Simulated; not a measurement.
Polymorphs of Sn, each relaxed with the unnamed program at the PBEsol level (PAW):

A: Ia-3, a = 7.951 Å, b = 7.951 Å, c = 7.951 Å, α = 90.00°, β = 90.00°, γ = 90.00°

B: simple hexagonal (P6/mmm), a = b = 3.208 Å, c = 3.016 Å, α = β = 90.00°, γ = 120.00°

C: I4/mmm, a = b = 7.9998 Å, c = 4.6268 Å, α = β = γ = 90.00°

D: R-3, a = 11.2885 Å, b = 11.2885 Å, c = 6.5636 Å, α = 90.00°, β = 90.00°, γ = 120.00°

E: diamond (Fd-3m), a = 6.541 Å, b = 6.541 Å, c = 6.541 Å, α = 90.00°, β = 90.00°, γ = 90.00°

Problem. Put the candidates in order of energy per atom at 0 K, lowest first, for PBEsol.

Solution. B (+0 meV/atom), E (+29 meV/atom), D (+72 meV/atom), A (+89 meV/atom), C (+106 meV/atom)

Typed or built starts: A; B; C; D. Not the usual ambient phase: A; B; C; D; E. All cells were relaxed under the symmetry of their starts (and spin orders); stability against distortions was not tested throughout. Scalar-relativistic: spin–orbit coupling is off unless named, which matters more the heavier the elements.

Energies hold the estimated change up to a 700 eV cutoff; steps of a few meV lie near the error of the meshes.

Potentials: the earlier of the program's two PAW sets. The files were generated under PBE; for other functionals the program regenerates the frozen cores, and for LDA and PBEsol the local potential too.
